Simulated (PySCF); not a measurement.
## What different calculations give for Sb2 (SMILES [Sb]#[Sb])

| quantity | value | level | conditions |
|---|---|---|---|
| dipole moment | 0.00 D | CAM-B3LYP/def2-TZVPD, PySCF | [1] |
| dipole moment | 0.00 D | r2SCAN/def2-TZVPD, PySCF | [1] |
| highest occupied level | -7.58 eV | CAM-B3LYP/def2-TZVPD, PySCF | [1] |
| highest occupied level | -5.79 eV | PBE/def2-TZVPD, PySCF | [1] |
| highest occupied level | -6.03 eV | r2SCAN/def2-TZVPD, PySCF | [1] |
| mean static polarisability | 95.4 bohr³ | CAM-B3LYP/def2-TZVPD, PySCF | [1] |
| mean static polarisability | 96.4 bohr³ | PBE/def2-TZVPD, PySCF | [1] |
| mean static polarisability | 94.3 bohr³ | r2SCAN/def2-TZVPD, PySCF | [1] |
| orbital gap | 5.57 eV | CAM-B3LYP/def2-TZVPD, PySCF | [1] |
| orbital gap | 2.31 eV | PBE/def2-TZVPD, PySCF | [1] |
| orbital gap | 2.54 eV | r2SCAN/def2-TZVPD, PySCF | [1] |

[1] gas phase, geometry B3LYP-D3(BJ)/def2-TZVP.

Levels differ between rows, so values are not all on one footing.
